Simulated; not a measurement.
## Settings compared: CdCu$_{2}$SnS$_{4}$

The command:

```bash
dft run input.yaml --threads 1 --pin off --max-ram 2560MiB --backend cpu --events-out ev --progress --plain --runs-dir out
```

Input:

```yaml
crystal:
  lattice:
    - [-0.054001, 5.69506, -0.016795]
    - [5.579116, -0.054001, -0.06003]
    - [2.822483, 2.837295, -5.532044]
  atoms:
    - { symbol: Cu, position: [0.014924, 0.007794, 0.986118] }
    - { symbol: Cu, position: [0.734879, 0.234825, 0.51502] }
    - { symbol: Cd, position: [0.239629, 0.729744, 0.511787] }
    - { symbol: Sn, position: [0.496847, 0.503752, 0.003333] }
    - { symbol: S, position: [0.375433, 0.882826, 0.74528] }
    - { symbol: S, position: [0.139958, 0.127912, 0.254685] }
    - { symbol: S, position: [0.866448, 0.352292, 0.757288] }
    - { symbol: S, position: [0.62592, 0.619876, 0.274829] }
kpoints:
  mp_grid: { grid: [4, 4, 4], shift: [0.5, 0.0, 0.5] }
magnetization:
  spin_polarized: true
scf:
  occupations: { method: fermi_dirac, width: 0.0353 }
hamiltonian:
  pseudopotentials: { kind: paw }
  xc: r2scan
basis:
  ecutwfc: 500
output:
  forces: true
  stress: true
  eigenvalues: true
```

Origin of the cell: a cell with some sites substituted, so it need not be a known compound.

Output of this run (shortened):

```
Pseudopotentials: kind: paw
Pseudopotential: Cu, paw, valence charge 19, recommended cutoff 500 eV (meta_gga), Cu.paw
Pseudopotential: Cd, paw, valence charge 20, recommended cutoff 500 eV (meta_gga), Cd.paw
Pseudopotential: Sn, paw, valence charge 14, recommended cutoff 500 eV (meta_gga), Sn.paw
Pseudopotential: S, paw, valence charge 6, recommended cutoff 500 eV (meta_gga), S.paw
Functional definition: r2SCAN
  exchange = r2scan_x(k0 = k0, k1 = k1, a1 = a1)
  correlation = r2scan_c
Crystal: 8 atoms, lattice volume = 174.513 Å³
Basis set: ecut = 500 eV, 4439 PW (Γ), exchange–correlation on 180×180×200 points (64 copies of the dense FFT grid, shifted against one another)
Bands: 58, of which v1, the nominal top of the filled ones, is band 48 counted from 1 (47 counted from 0)
[… 16 lines left out …]
Initial density: superposition of atomic densities (chi_scale 0.1, normalization cell, long waves kept (reshape's long-wave potential 0.02 eV rms))
Functional: x = r2scan, c = r2scan; τ floored in thin density (d = 2e-4 eV/Å³)
SCF iter   1: F=—  HF=-31196.384176 eV  Δρ=1.81e-2  dr2=2.51e0  dr2_τ=1.23e-2  dr2_m=0.00e0  M=0.000 μB ∫|m|=0.000 μB
SCF iter   2: F=—  HF=-31196.135087 eV  Δρ=1.25e-2  dr2=1.15e0  dr2_τ=6.48e-3  dr2_m=0.00e0  M=0.000 μB ∫|m|=0.000 μB
SCF iter   3: F=—  HF=-31194.258678 eV  Δρ=3.62e-2  dr2=1.86e0  dr2_τ=1.14e-2  dr2_m=7.70e-1  M=2.096 μB ∫|m|=2.120 μB  defer=15
SCF iter   4: F=—  HF=-31195.832251 eV  Δρ=2.13e-2  dr2=1.37e-1  dr2_τ=7.38e-3  dr2_m=6.09e-1  M=0.001 μB ∫|m|=0.347 μB  defer=106
SCF iter   5: F=—  HF=-31196.062089 eV  Δρ=1.43e-2  dr2=2.89e-1  dr2_τ=1.07e-3  dr2_m=1.33e-1  M=0.000 μB ∫|m|=0.187 μB  defer=231
[… 4 lines left out …]
SCF iter  10: F=—  HF=-31196.073925 eV  Δρ=1.50e-4  dr2=1.36e-4  dr2_τ=2.72e-7  dr2_m=0.00e0  M=0.000 μB ∫|m|=0.000 μB  defer=131
SCF iter  11: F=—  HF=-31196.073999 eV  Δρ=2.57e-4  dr2=2.98e-4  dr2_τ=3.77e-7  dr2_m=0.00e0  M=0.000 μB ∫|m|=0.000 μB  defer=131
SCF iter  12: F=—  HF=-31196.073946 eV  Δρ=3.39e-5  dr2=5.56e-6  dr2_τ=3.67e-8  dr2_m=0.00e0  M=0.000 μB ∫|m|=0.000 μB  defer=131
SCF iter  13: F=—  HF=-31196.073877 eV  Δρ=1.33e-5  dr2=6.86e-7  dr2_τ=1.16e-9  dr2_m=0.00e0  M=0.000 μB ∫|m|=0.000 μB  defer=131
SCF iter  14: F=-31196.073877 eV  HF=-31196.073877 eV  Δρ=1.62e-6  dr2=1.65e-8  dr2_τ=1.84e-10  dr2_m=0.00e0  M=0.000 μB ∫|m|=0.000 μB
SCF 1 converged in 14 iterations: F = -31196.073877 eV  dr2 = 1.65e-8
SCF converged after 14 iterations
Magnetization: 0.0000 μB (48.0000 up, 48.0000 down)
Absolute magnetization: 0.0000 μB (∫|ρ↑−ρ↓|)
Spin contamination: 0.0000 ħ² per cell (⟨S²⟩ above its minimum at these occupations)
Per-site moments (μB) at R_I (Å): [(0.0, 0.967074), (0.0, 0.933366), (0.0, 0.983968), (0.0, 0.959824), (0.0, 0.933366), (0.0, 0.959824), (0.0, 0.967074), (0.0, 0.979498)]
Free energy (F): -31196.073877 eV
Harris-Foulkes:  -31196.073877 eV  (|F-HF|=2.44e-10)
Internal energy: -31196.073876 eV  (E = F + TS)
E sigma→0 (E₀):  -31196.073876 eV
Entropy (-TS):   -0.000001 eV (-0.000 meV/atom)
Fermi energy:    8.141909 eV
--- Per-component energies (eV) ---
  E_band       = -1724.236499
  E_kinetic    = 1717.775533
  E_local      = -16999.243565  (includes V_loc(G=0)·N_el)
  E_nonlocal   = 930.829346
  E_hartree    = 7754.817929
  E_xc         = -1071.992449
  E_vxc        = -969.330320  (∫ρ·V_xc dr)
  E_paw        = -14084.630808  (= ΣΔE_a)
  E_vpaw       = -1972.466952  (= ΣTr[D̂ρ^β])
  E_aug_tail   = 0.000306  (compensation charges beyond the density's cutoff)
  E_vtau       = 58.560821  (kinetic-family band-sum trace: ∫τ·v_τ [+ j·A + Jᵃ·Aᵃ] dr)
  E_ewald      = -9442.759434
  E_core_change = -0.870734  (= ΣΔE_core)
  E_smearing   = -0.000001  (= −TS)
[… 6 lines left out …]
  atom   4  Sn     0.643210     1.194642     0.253701
  atom   5  S      0.873702     0.471782    -0.806011
  atom   6  S     -0.076745    -1.979921    -0.132091
  atom   7  S     -0.729846    -0.753627    -0.790185
  atom   8  S     -1.064515     0.926721     1.378071
  max |Σ_I F_I| component: 8.86e-6 eV/Å
--- Stress (GPa, compression-positive) ---
        0.265087       1.406185       2.411257
        1.406185      -0.387201       1.708132
        2.411257       1.708132       0.334555
  P = ⅓ Tr σ = 0.0708 GPa (0.708 kbar)
```

The same input was run again with these changes:

1. `magnetization` { spin_polarized: true } → { spin_polarized: true } (starts: small); `hamiltonian.hubbard` default → { sites: [{ species: Cu, l: d, u_eff: 1.0 }], double_counting: amf }; typed moments: Cu1 0.2, Cu2 0.2, Cd3 0.2, Sn4 0.2, S5 0.2, S6 0.2, S7 0.2, S8 0.2
2. `hamiltonian.hubbard` default → { sites: [{ species: Cu, l: d, u_eff: 5.0 }], double_counting: amf }
3. `accuracy` default → high; `basis.xc_grid` default → 2; `scf.lower_state_search` default → "off"
4. `scf.eigensolver.kind` default → davidson; `basis.precision` default → f64; `basis.ecutrho_ratio` default → 4

```tsv
run	end	SCF iterations	P (GPa)	max force component (eV/Å)	moment (μB)	ΔE(σ→0) (meV/atom)
base	converged	14	0.07	1.980	0.00	0
1	converged	19	0.07	1.980	0.00	–
2	converged	14	0.08	1.980	0.00	–
3	converged	17	0.07	1.980	0.00	0.08
4	converged	15	0.07	1.980	0.00	0.00
```

Energies are compared only where functional, datasets, charge and starting cell are the same.

Caveats of the base run: spin is on but no moment was typed.

Run 1: a starting moment was lost.

Time of the base run: 2.1 min on 1 thread of Intel(R) Xeon(R) Platinum 8175M CPU @ 2.50GHz (Skylake/Cascade Lake), on a shared host, peak memory 1.2 GiB, from the program's own first density.
